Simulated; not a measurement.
A scan (energy against volume; even scaling of the relaxed cell, symmetry kept) gave these values. These are PBE (plane waves to 420 eV, PAW, scalar-relativistic) values and carry that method's errors.

| Property | Result |
|---|---|
| Bulk modulus at fixed cell shape B₀ (third-order Birch-Murnaghan fit) | 74.2 GPa |
| Pressure derivative B₀′ (fit) | 4.6 |
| Equilibrium volume of the fit | 20.51 Å³/atom |

Task: Of these crystals, all scanned alike, which one is it?
A) Al₂Cu (Al2Cu type, space group I4/mcm)
B) TiO₂ (anatase)
C) ZnGeP₂ (chalcopyrite)
D) Ge₂Sb₂Te₅ (Ge2Sb2Te5-Kooi type, space group P-3m1)

Result: C, ZnGeP₂ (chalcopyrite). The others have, for the bulk modulus at fixed cell shape: TiO2 188 GPa, Ge2Sb2Te5 25.1 GPa, Al2Cu 99 GPa

Al2Cu is run without spin polarisation. All were relaxed with their symmetry unable to fall. Relaxed ZnGeP2 has the space group of a phase filed in the COD or a table of measured cells, and wasn't matched to it further. Spin-orbit coupling is left out. The PAW data are the program's earlier set. TiO2 is run without spin polarisation. With the shape held, the modulus is that of even scaling; a crystal free to change shape is softer.

(Under strain, the slope of the energy per volume gives the stress and its curvature an elastic modulus.)
